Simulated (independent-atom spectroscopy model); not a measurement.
## Data sheet for Cs₂NaYbCl₆ from an independent-atom model

Density 3.424 g/cm³ (from a DFT-relaxed cell); formula mass 675 g/mol; mass fractions Cs 39.4 %, Na 3.4 %, Yb 25.6 %, Cl 31.5 %.

**Electron backscattering and penetration.** Monte Carlo simulation with 6000 electron tracks, free-atom Dirac elastic cross sections and the Joy-Luo stopping power; no straggling, secondaries or channelling.

Beam tilt 30° from the normal.

| beam (keV) | backscatter coefficient | mean exit energy / beam energy | depth holding 99 % of tracks (nm) | median deposition depth (nm) | radius holding 90 % of exits (nm) |
| --- | --- | --- | --- | --- | --- |
| 3 | 0.38 | 0.71 | 140 | 40 | 75 |
| 20 | 0.40 | 0.74 | 2700 | 780 | 1500 |
| 25 | 0.40 | 0.74 | 3800 | 1100 | 2200 |

**Microprobe k-ratios.** Simulated microprobe data: single-scattering Monte Carlo (8000 tracks, Dirac elastic cross sections, Joy-Luo stopping), k-ratios against notional pure-element standards, absorption on the way out, no fluorescence or Coster-Kronig feeding. H to Be give no line.

Beam 15 keV at normal incidence, take-off angle 52.5°.

| line | mass share (%) | k-ratio | k / mass fraction | escaping fraction | mean depth (nm) |
| --- | --- | --- | --- | --- | --- |
| Cs Lα | 39.4 | 0.350 | 0.89 | 0.91 | 440 |
| Na Kα | 3.4 | 0.0191 | 0.56 | 0.40 | 550 |
| Yb Lα | 25.6 | 0.216 | 0.84 | 0.97 | 340 |
| Cl Kα | 31.5 | 0.306 | 0.97 | 0.80 | 500 |

Cost: of two timed runs behind this (inputs of 10 atoms), the shorter took 0.78 s of wall time and the longer 1.6 s, on one thread of Intel Xeon at 2.6 GHz (Ice Lake). The hosts were shared with other jobs, which can slow a run.
